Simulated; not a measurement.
EuSnSe2:
```yaml
crystal:
  lattice:
    - [4.23810, 0.00000, 0.00000]
    - [-2.11905, 3.67030, 0.00000]
    - [0.00000, 0.00000, 7.18500]
  atoms:
    - { symbol: Se, position: [0.66667, 0.33333, 0.74725], spin: 0.0 }
    - { symbol: Sn, position: [0.00000, 0.00000, 0.00000], spin: 0.1 }
    - { symbol: Se, position: [0.33333, 0.66667, 0.25275], spin: 0.0 }
    - { symbol: Eu, position: [0.00000, 0.00000, 0.50000], spin: 7.0 }
```

Relaxed with PBE+D3(BJ). Special points in fractions of this cell's reciprocal vectors: Γ (0.000, 0.000, 0.000); M (0.500, 0.000, 0.000); K (0.333, 0.333, 0.000); A (0.000, 0.000, 0.500); L (0.500, 0.000, 0.500); H (0.333, 0.333, 0.500).

Task: List the band energies nearest the Fermi level at these points for PBE+D3(BJ) in a plane-wave PAW code.

Result: In eV from the Fermi level; about four levels below and three above (degenerate sets whole), none deeper than 8.9 eV; points with the same levels are listed once.

| k | below | above |
|---|---|---|
| Γ ↑ | -0.15 -0.06 -0.06 -0.02 | 0.77 1.30 2.09 2.09 |
| M ↑ | -0.23 -0.22 -0.18 -0.16 | 1.04 1.13 2.38 |
| K ↑ | -0.22 -0.22 -0.19 -0.18 | 1.51 1.51 2.79 2.79 |
| A ↑ | -0.15 -0.03 -0.01 -0.01 | 1.03 1.03 2.84 |
| L ↑ | -0.22 -0.19 -0.10 -0.07 | 0.85 1.74 3.60 |
| H ↑ | -0.22 -0.22 -0.19 -0.11 | 1.00 1.00 1.49 |
| Γ ↓ | -2.75 -2.45 -2.35 -2.35 | 0.93 1.94 1.97 1.97 |
| M ↓ | -3.65 -3.35 -2.94 -2.09 | 1.11 1.70 2.30 |
| K ↓ | -3.91 -3.18 -3.18 -1.85 | 1.72 1.72 2.65 |
| A ↓ | -2.17 -2.17 -0.80 -0.09 | 1.32 1.32 3.42 |
| L ↓ | -3.70 -2.62 -2.44 -1.95 | 0.14 1.06 1.96 |
| H ↓ | -4.58 -4.58 -3.12 -3.12 -0.99 | 1.27 1.27 1.66 |

Space group P-3m1. The cell is a constructed one: a structure type filled with these elements; neither database checked (COD, Materials Project) lists it. Its standing as an ambient phase is unchecked. The PBE+D3(BJ) relaxation kept the symmetry of its start; its stability against distortions is not shown here. Spin order of the final state: ferromagnetic, chosen from 4 collinear starts compared on coarse meshes (ties went to the first, and starts can fall back to one state), not a proven ground state. Caveat: open 4f shells can settle in a state that is not the lowest. No Hubbard U is applied. The compound may be a true metal, but semilocal functionals without U, or a wrong spin order, can also close a gap. Spin–orbit coupling is left out wherever it is not named.

Potentials: the later of the program's two PAW sets.
